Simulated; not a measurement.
AlN in space group Pm-3n (No. 223; Al on 6c, N on 6d) under volume change, r²SCAN (plane waves, PAW), scaled uniformly.

| V (Å³/atom) | E − E(relaxed) (meV/atom) | P (GPa) | gap on the k-mesh (eV) |
|---|---|---|---|
| 11.475 | 63.1 | 19.20 | 3.20 |
| 11.853 | 26.6 | 11.85 | 3.14 |
| 12.231 | 6.3 | 5.49 | 3.08 |
| 12.609 | 0.0 | -0.01 | 3.01 |
| 12.988 | 5.8 | -4.76 | 2.94 |
| 13.366 | 22.0 | -8.88 | 2.87 |
| 13.744 | 47.3 | -12.44 | 2.79 |

**Question.** What does a third-order Birch–Murnaghan fit give for V₀, B₀ and B′?

**Answer.** V₀ = 12.61 Å³/atom, B₀ = 170 GPa, B′ = 3.8.

**Question.** How does the gap respond to pressure near equilibrium?

**Answer.** dE_g/d ln V ≈ -2.3 eV, so dE_g/dP = −(dE_g/d ln V)/B₀ ≈ 13 meV/GPa (for the gap sampled on this mesh).

The start of the workflow was typed in or built on a structure type; neither database checked (COD, Materials Project) lists it. It is not the phase usual at ambient conditions (wurtzite, space group No. 186). Symmetry was held in the r²SCAN relaxation; its stability against distortions is not shown here.

Potentials: the later of the program's two PAW sets.
